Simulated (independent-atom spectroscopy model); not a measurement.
Model calculation of the angle-resolved photoelectron peak ratio of a uniform film on a substrate, with effective attenuation lengths from TPP-2M inelastic mean free paths (nominal band gaps) corrected for elastic scattering by the single-scattering albedo, Dirac-Hartree-Slater cross sections, magic-angle geometry in the dipole approximation. Angles are from the surface normal. Film SnO₂ (6.33 g/cm³) on SiO₂ (2.2 g/cm³), photon energy 1486.7 eV, peaks Sn 3d5/2 (film) and Si 2s (substrate).

Attenuation lengths: 1.53 nm for the film peak in the film, 1.95 nm for the substrate peak in the film and 3.46 nm in the substrate.

**Question.** The model is R = R∞·[1 − exp(−d/(L_f cos θ))]/exp(−d/(L_s cos θ)), with L_f and L_s the lengths of the film and substrate peaks in the film, and R∞ = 7.724 the ratio of the two bulk signals. How thick is the film?

```csv
emission angle (°),film/substrate ratio
0,4.87
10,4.96
20,5.24
30,5.78
40,6.71
45,7.42
50,8.38
55,9.74
```

**Answer.** d = 0.82 nm. At normal emission 1 − exp(−d/L_f) = 0.414 and exp(−d/L_s) = 0.657, which gives R ≈ 4.87.
